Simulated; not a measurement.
TlCl:
```yaml
crystal:
  lattice:
    - [3.83042, 0.00000, 0.00000]
    - [0.00000, 3.83042, 0.00000]
    - [0.00000, 0.00000, 3.83042]
  atoms:
    - { symbol: Tl, position: [0.00000, 0.00000, 0.00000] }
    - { symbol: Cl, position: [0.50000, 0.50000, 0.50000] }
```

Relaxed with r²SCAN+D4. Special points in fractions of this cell's reciprocal vectors: Γ (0.000, 0.000, 0.000); X (0.000, 0.500, 0.000); M (0.500, 0.500, 0.000); R (0.500, 0.500, 0.500).

List the band energies nearest the valence-band maximum at these points for the unnamed program at the r²SCAN+D4 with spin–orbit coupling level (PAW).

In eV from the valence-band maximum; about four levels below and three above (degenerate sets whole), none deeper than 8.9 eV; points with the same levels are listed once.

| k | below | above |
|---|---|---|
| Γ | -1.59 -1.59 -1.59 -1.59 | 6.72 6.72 8.31 8.31 8.31 8.31 |
| X | -1.17 -1.17 0.00 0.00 | 2.30 2.30 6.38 6.38 |
| M | -3.08 -3.08 -1.17 -1.17 | 4.58 4.58 5.66 5.66 |
| R | -2.13 -2.13 -2.13 -2.13 -2.08 -2.08 | 1.93 1.93 3.26 3.26 3.26 3.26 |

Space group Pm-3m (CsCl type). Symmetry was held in the r²SCAN+D4 relaxation; phonons on a q-mesh show no instability.

Potentials: the later of the program's two PAW sets.
